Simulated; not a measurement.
A starting guess for TiC:

```
CELL_PARAMETERS angstrom
      4.11980     0.00000     0.00000
      0.00000     4.11980     0.00000
      0.00000     0.00000     4.11980
ATOMIC_POSITIONS crystal
  Ti 0.00000 0.50000 0.50000
  Ti 0.50000 0.00000 0.50000
  Ti 0.50000 0.50000 0.00000
  C  0.50000 0.00000 0.00000
  C  0.00000 0.50000 0.00000
  C  0.00000 0.00000 0.50000
```

Problem. What pressure does DFT-r²SCAN with PAW potentials find here?

Solution. 19.5 GPa.

Problem. Cell and atoms are relaxed under the start's symmetry. What changes?

Solution. The volume grows by 9.6 % and the energy changes by -64 meV/atom; space group Pm-3m. Structure at the end of this first relaxation, on a coarse k-mesh:
```
CELL_PARAMETERS angstrom
      4.24763     0.00000     0.00000
      0.00000     4.24763     0.00000
      0.00000     0.00000     4.24763
ATOMIC_POSITIONS crystal
  Ti 0.00000 0.50000 0.50000
  Ti 0.50000 0.00000 0.50000
  Ti 0.50000 0.50000 0.00000
  C  0.50000 0.00000 0.00000
  C  0.00000 0.50000 0.00000
  C  0.00000 0.00000 0.50000
```

The start of the workflow was typed in or built on a structure type; neither database checked (COD, Materials Project) lists it. It is not the phase usual at ambient conditions (space group No. 225). The cell was relaxed with r²SCAN under the symmetry of its start; its stability against distortions is not shown here. The run is not spin-polarised. Its formation energy is positive at this level, so the cell may be metastable or incomplete.

Potentials: the earlier of the program's two PAW sets. The files were generated under PBE; for other functionals the program regenerates the frozen cores, and for LDA and PBEsol the local potential too.
